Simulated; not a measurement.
A relaxed structure of NbRu. Space group P4/mmm (No. 123). Method: PBE (plane waves to 420 eV, PAW, scalar-relativistic).

```cif
data_NbRu
_chemical_formula_sum 'Nb1 Ru1'
_space_group_name_H-M_alt 'P4/mmm'
_space_group_IT_number 123
_space_group_name_Hall '-P 4 2'
_cell_length_a 3.23994
_cell_length_b 3.23994
_cell_length_c 3.04552
_cell_angle_alpha 90.000
_cell_angle_beta 90.000
_cell_angle_gamma 90.000
loop_
_atom_site_label
_atom_site_type_symbol
_atom_site_symmetry_multiplicity
_atom_site_Wyckoff_symbol
_atom_site_fract_x
_atom_site_fract_y
_atom_site_fract_z
_atom_site_occupancy
Nb1 Nb 1 c 0.50000 0.50000 0.00000 1
Ru1 Ru 1 b 0.00000 0.00000 0.50000 1
```

| Item | Result |
|---|---|
| Volume per atom | 15.98 Å³ |
| Shortest distances | Nb–Ru 2.75 Å; Ru–Ru 3.05 Å; Nb–Nb 3.05 Å |
| k-mesh | 14×14×15 |

No spin polarisation in the result.

The run could not lose the symmetry of its start.

The first start was generated by placing the elements on the sites of a structure type. A measured structure of NbRu has the same space group, P4/mmm (No. 123); the sites were not compared with it.
